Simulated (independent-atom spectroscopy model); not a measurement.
Peak areas are calculated for a homogeneous solid (computed cross sections, dipole angular factors, TPP-2M paths, tabulated binding energies of the elements, no chemical shifts). The TPP-2M gap parameter is set to 0, which shortens the paths if the solid is an insulator. At this photon energy non-dipole terms are ignored and TPP-2M is extrapolated. Listed are full shells bound by more than 14 eV, with kinetic energy above 150 eV and area above 1 % of the strongest (a doublet is listed only if both partners pass the cuts on binding and kinetic energy, and then whole if its stronger partner passes 1 %); Auger lines and the 2s levels of N, O and F are left out, and shallow levels are bands in real solids. Conditions: photon energy 9251.7 eV, 60° between source and analyser; density 6.346 g/cm³.

Q: Which composition gives this spectrum?

```
binding energy (eV)  relative intensity
               20.0                 2.7
               36.0                 1.4
               73.5                 5.0
              122.9                 3.2
              142.6                 7.8
              271.0                11.7
              286.0                 6.9
              378.6                 7.9
              443.9                 3.6
              451.4                 2.6
              665.3                17.1
              703.2                 9.9
              827.2                14.9
             1189.6                20.6
             1221.9                15.4
             1303.0                 9.4
             1544.0                47.9
             1688.0                27.7
             1881.0                27.6
             3730.0                75.4
             3938.0                42.5
             4238.0                48.7
             7243.0               100.0
             7930.0                42.7
             8376.0                20.3
```

In this model the signal per atom, relative to the largest, is 1.00 for the peak at 7243.0, 0.754 for the peak at 3730.0, 0.0942 for the peak at 1303.0.

A. Gd₂Mg₂In
B. GdMgIn
C. Gd₂MgIn
D. Gd₂MgIn₂

A: B. Assignments: 20.0 Gd 5p, 36.0 Gd 5s, 73.5 In 4p, 122.9 In 4s, 142.6 Gd 4d, 271.0 Gd 4p3/2, 286.0 Gd 4p1/2, 378.6 Gd 4s, 443.9 In 3d5/2, 451.4 In 3d3/2, 665.3 In 3p3/2, 703.2 In 3p1/2, 827.2 In 3s, 1189.6 Gd 3d5/2, 1221.9 Gd 3d3/2, 1303.0 Mg 1s, 1544.0 Gd 3p3/2, 1688.0 Gd 3p1/2, 1881.0 Gd 3s, 3730.0 In 2p3/2, 3938.0 In 2p1/2, 4238.0 In 2s, 7243.0 Gd 2p3/2, 7930.0 Gd 2p1/2, 8376.0 Gd 2s. Intensity over signal per atom gives Gd 100.0/1.00 ≈ 100, In 75.4/0.754 ≈ 100, Mg 9.4/0.0942 ≈ 100, in the ratio 1 : 1 : 1.
